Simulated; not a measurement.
## Energy against volume for Ni2Ge (space group P6_3/mmc)

Ni2Ge (space group P6_3/mmc)

```yaml
crystal:
  lattice:
    - [3.97889, 0.00000, 0.00000]
    - [-1.98944, 3.44582, 0.00000]
    - [0.00000, 0.00000, 5.03576]
  atoms:
    - { symbol: Ni, position: [0.66667, 0.33333, 0.25000] }
    - { symbol: Ni, position: [0.33333, 0.66667, 0.75000] }
    - { symbol: Ni, position: [0.00000, 0.00000, 0.00000] }
    - { symbol: Ni, position: [0.00000, 0.00000, 0.50000] }
    - { symbol: Ge, position: [0.66667, 0.33333, 0.75000] }
    - { symbol: Ge, position: [0.33333, 0.66667, 0.25000] }
```

The volume is varied about the relaxed value V₀ at fixed cell shape. Symmetry pins the atoms to their sites.

Computed with r2SCAN (plane waves to 500 eV, PAW, scalar-relativistic). k mesh 14×14×9 (Γ-centred), Fermi-Dirac smearing 0.05 eV. Energies are smeared free energies. Stress and pressure are positive under compression. With the shape held, the modulus is that of even scaling; a crystal free to change shape is softer. Ni2Ge is run without spin polarisation. Ni2Ge was relaxed with its symmetry unable to fall. This structure of Ni2Ge comes from the Materials Project and wasn't matched to a measured cell, so whether it has been observed is unchecked. The zero of ΔE is the relaxed starting cell.

```
V/V₀   ΔE (meV/atom)  P (GPa)
-----  -------------  -------
0.940             29     14.2
0.952             18     11.0
0.964             10      7.9
0.976              4      5.1
0.988              1      2.5
1.000              0      0.0
1.012              1     -2.3
1.024              4     -4.4
1.036              9     -6.4
1.048             15     -8.3
1.060             23    -10.0
```

Key numbers:

```yaml
pressure_at_the_smallest_volume: 14.2 GPa
energy_cost_of_the_largest_compression: 29 meV/atom
energy_cost_of_the_largest_expansion: 23 meV/atom
Bulk modulus at fixed cell shape B₀ (third-order Birch-Murnaghan fit): 198 GPa
Pressure derivative B₀′ (fit): 4.8
equilibrium_volume_of_the_fit: 11.51 Å³/atom
Pressure for 5 % compression (fit): 11.5 GPa
```

(A scan under strain: stresses follow from slopes of the energy per volume, elastic moduli from its curvatures.)
